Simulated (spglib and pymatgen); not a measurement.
# Be$_{2}$B: one structure

A powder of Be₂B is cubic.

Simulated powder pattern, Cu Kα, λ = 1.54184 Å (kinematic, ideal powder, no thermal factors, no anomalous dispersion; the 18 strongest lines at most, above 1 %, up to 2θ = 90°):

```json
[
 {"2θ (°)": "33.95", "I/Imax (%)": "60"},
 {"2θ (°)": "39.40", "I/Imax (%)": "8.0"},
 {"2θ (°)": "56.95", "I/Imax (%)": "100"},
 {"2θ (°)": "67.98", "I/Imax (%)": "15"},
 {"2θ (°)": "71.45", "I/Imax (%)": "2.8"},
 {"2θ (°)": "84.79", "I/Imax (%)": "17"}
]
```

Question: Index the lines and give the lattice centring and cell parameters.

Answer: With 1/d² = (h² + k² + l²)/a², the values of sin²θ stand in the ratios 3 : 4 : 8 : 11 : 12 : 16. Centring F, a = b = c = 4.5738 Å, α = β = γ = 90.00°. Lines: 33.95° (111), 39.40° (200), 56.95° (220), 67.98° (311), 71.45° (222), 84.79° (400). The structure behind the pattern has space group Fm-3m (No. 225); the lines alone need not fix it.

Coordinates from mp-1432 of the Materials Project (computed, not measured). (spglib and pymatgen; tolerance 0.01 Å.)
